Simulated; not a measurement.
Input and command of a plane-wave DFT calculation:

```yaml
crystal:
  lattice:
    - [0.0, 4.8869518338, 4.8869518338]
    - [4.8869518338, 0.0, 4.8869518338]
    - [4.8869518338, 4.8869518338, 0.0]
  atoms:
    - { symbol: Mo, position: [0.0, 0.0, 0.0], spin: 1.45 }
    - { symbol: Cl, position: [0.7563343284, 0.2436656716, 0.2436656716] }
    - { symbol: Cl, position: [0.2436656716, 0.7563343284, 0.2436656716] }
    - { symbol: Cl, position: [0.2436656716, 0.7563343284, 0.7563343284] }
    - { symbol: Cl, position: [0.7563343284, 0.2436656716, 0.7563343284] }
    - { symbol: Cl, position: [0.2436656716, 0.2436656716, 0.7563343284] }
    - { symbol: Cl, position: [0.7563343284, 0.7563343284, 0.2436656716] }
basis:
  ecutwfc: 420
kpoints:
  mp_grid: { grid: [4, 4, 4] }
hamiltonian:
  xc: pbe
  dispersion: d3bj
scf:
  occupations: { method: gaussian, width: 0.1 }
  lower_state_search: "off"
output:
  forces: true
  stress: true
  eigenvalues: true
  populations: true
magnetization:
  spin_polarized: true
```

```bash
dft run input.yaml --threads 2 --pin off --max-ram 5120MiB --backend cpu --events-out ev --progress --plain --runs-dir out
```

Processor: AMD EPYC 7R43 64-Core Processor (Zen 3), 2 threads, on a host shared with other jobs.

Question: How long does it run, and how much memory does it take?

Answer: About 7.2 s on 2 threads of AMD EPYC 7R43 64-Core Processor (Zen 3), on a shared host, peak memory 0.6 GiB. It solves 36 bands at 8 k points (the mesh reduced by the symmetry that the task leaves, which can be less than the crystal's) with about 4573 plane waves, in 15 SCF iterations.